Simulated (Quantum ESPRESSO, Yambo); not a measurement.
**MgTe: DFT and GW levels**

```xyz
4
Lattice="4.1817 0.0000 0.0000 -2.0909 3.6215 0.0000 0.0000 0.0000 6.8089" Properties=species:S:1:pos:R:3 pbc="T T T"
Mg     0.0000     0.0000     3.4045
Mg     0.0000     0.0000     0.0000
Te     0.0000     2.4143     1.7022
Te     2.0909     1.2072     5.1067
```

Cell and atoms were relaxed with PBEsol from Materials Project entry mp-1017510, within its symmetry.

Starting point: PBE (stringent potentials; pw.x of Quantum ESPRESSO, ONCV potentials, no spin-orbit coupling). G0W0 in Yambo: 3×3×2 Γ-centred k mesh, bands 17 to 471 and a 15 Ry block in the screening, 471 bands in G with the Bruneval-Gonze terminator, plasmon pole fitted at 27.2 eV.

* **PBE gap along the band path**: 0.84 eV
* **PBE gap between the mesh's edge points (Γ → K)**: 0.84 eV
* **G0W0 gap between the same points**: 1.74 eV
* **PBE smallest direct gap on the mesh (at Γ)**: 2.00 eV
* **G0W0 direct gap at that point**: 3.06 eV

```json
[
 {"k point": "Γ", "band": "VB", "E PBE (eV)": "0.00", "E QP (eV)": "-0.76", "shift (eV)": "-0.76", "Z": "0.79"},
 {"k point": "Γ", "band": "CB", "E PBE (eV)": "2.00", "E QP (eV)": "2.30", "shift (eV)": "0.30", "Z": "0.80"},
 {"k point": "A", "band": "VB", "E PBE (eV)": "-0.37", "E QP (eV)": "-1.23", "shift (eV)": "-0.87", "Z": "0.79"},
 {"k point": "A", "band": "CB", "E PBE (eV)": "3.04", "E QP (eV)": "3.25", "shift (eV)": "0.21", "Z": "0.80"},
 {"k point": "K", "band": "VB", "E PBE (eV)": "-2.24", "E QP (eV)": "-3.11", "shift (eV)": "-0.87", "Z": "0.78"},
 {"k point": "K", "band": "CB", "E PBE (eV)": "0.84", "E QP (eV)": "0.98", "shift (eV)": "0.14", "Z": "0.80"},
 {"k point": "H", "band": "VB", "E PBE (eV)": "-0.73", "E QP (eV)": "-1.57", "shift (eV)": "-0.84", "Z": "0.79"},
 {"k point": "H", "band": "CB", "E PBE (eV)": "3.43", "E QP (eV)": "3.63", "shift (eV)": "0.20", "Z": "0.80"}
]
```

Energies count from the PBE valence-band maximum.

Nearest settings tried, and what they do to the gap: 252 bands in G: +3 meV; 252 bands in W, 252 bands in G: -52 meV; 9 Ry block (325 vectors against 699): -51 meV. Not varied: mesh. So the settings aren't converged at that level. The k mesh is coarse.

Spin-orbit coupling is left out, which matters for elements this heavy: edges can move by tenths of an eV.

This is not the ordinary phase of the substance; no match was found in the copy of COD used, and its stability was not checked.
